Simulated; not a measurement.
BaN (zinc blende, space group No. 216) at seven volumes, plane-wave PAW PBEsol without spin polarisation, scaled uniformly. One row is withheld.

```json
[
 {"V (Å³/atom)": "23.983", "P (GPa)": "4.98"},
 {"V (Å³/atom)": "24.773", "P (GPa)": "3.09"},
 {"V (Å³/atom)": "25.564", "P (GPa)": "?"},
 {"V (Å³/atom)": "26.355", "P (GPa)": "0.00"},
 {"V (Å³/atom)": "27.145", "P (GPa)": "-1.24"},
 {"V (Å³/atom)": "27.936", "P (GPa)": "-2.31"},
 {"V (Å³/atom)": "28.726", "P (GPa)": "-3.22"}
]
```

Fit the shown pressures and predict the withheld one.

Third-order Birch–Murnaghan: P = (3/2)B₀(x^(7/2) − x^(5/2))[1 + (3/4)(B′ − 4)(x − 1)] with x = (V₀/V)^(2/3). Least squares on the six rows gives V₀ = 26.355 Å³/atom, B₀ = 44.18 GPa, B′ = 3.82. At V = 25.564, x = 1.0205 and P = 1.43 GPa. The run itself gave 1.43 GPa.

Space group F-43m (zinc blende). The start of the workflow was typed in or built on a structure type; neither database checked (COD, Materials Project) lists it. Its standing as an ambient phase is unchecked. Symmetry was held in the PBEsol relaxation; whether a distortion lowers the energy is not shown. Its formation energy is positive at this level, so the cell may be metastable or incomplete. With an odd number of electrons and a hole in the N 2p shell, a ferromagnetic state may lie lower; it was not tried, and the fitted values belong to the non-magnetic state. Spin–orbit coupling is left out wherever it is not named.

Potentials: the earlier of the program's two PAW sets. The files were generated under PBE; for other functionals the program regenerates the frozen cores, and for LDA and PBEsol the local potential too.
